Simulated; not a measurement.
# SbSeBr, a known structure type with other elements, at an estimated volume

```
CELL_PARAMETERS angstrom
8.40253 0.00000 0.00000
0.00000 3.98681 0.00000
0.00000 0.00000 10.05831
ATOMIC_POSITIONS crystal
Sb 0.11830 0.25000 0.12850
Sb 0.38170 0.75000 0.62850
Sb 0.61830 0.25000 0.37150
Sb 0.88170 0.75000 0.87150
Se 0.83460 0.25000 0.04820
Se 0.66540 0.75000 0.54820
Se 0.33460 0.25000 0.45180
Se 0.16540 0.75000 0.95180
Br 0.51560 0.25000 0.82650
Br 0.98440 0.75000 0.32650
Br 0.01560 0.25000 0.67350
Br 0.48440 0.75000 0.17350
```

Method: LDA, no spin polarisation; PAW, plane waves to 420 eV, 3×7×3 Γ-centred mesh, fermi-dirac occupations (width 0.1 eV), atoms fixed.

(1) Metal or insulator? Give the gap.

(2) What is the formation energy?

(3) What does the stress say?

(4) What is the character of the valence top and the conduction bottom?

Origin: a known structure type with other elements, at an estimated volume, so it need not be a known compound. Caveats: no spin-orbit coupling, which can shift this gap by tenths of an eV.

## Answers

(1) The gap is 1.22 eV, indirect (the least direct gap found is 1.43 eV).

(2) -0.39 eV an atom against the elements' usual phases (free molecules for gases, crystals otherwise, with no correction for O₂ or N₂), so it is bound against them; other compounds may still compete. Relaxing would lower it.

(3) The pressure is 0.8 GPa (compression positive), so with the atoms held at these fractions the cell would first expand; the forces are large, so a full relaxation may end otherwise. The principal stresses -0.2, -0.1, 2.7 GPa differ, so its shape would change too.

(4) Within 0.7 eV of the edges, the states project mainly on Br p (40 %) and Se p (37 %) below the gap and on Sb p (62 %) and Br p (14 %) above it.

The run behind this (12 atoms in its input) took 3.7 min on one thread (processor not recorded). The program was a development build.
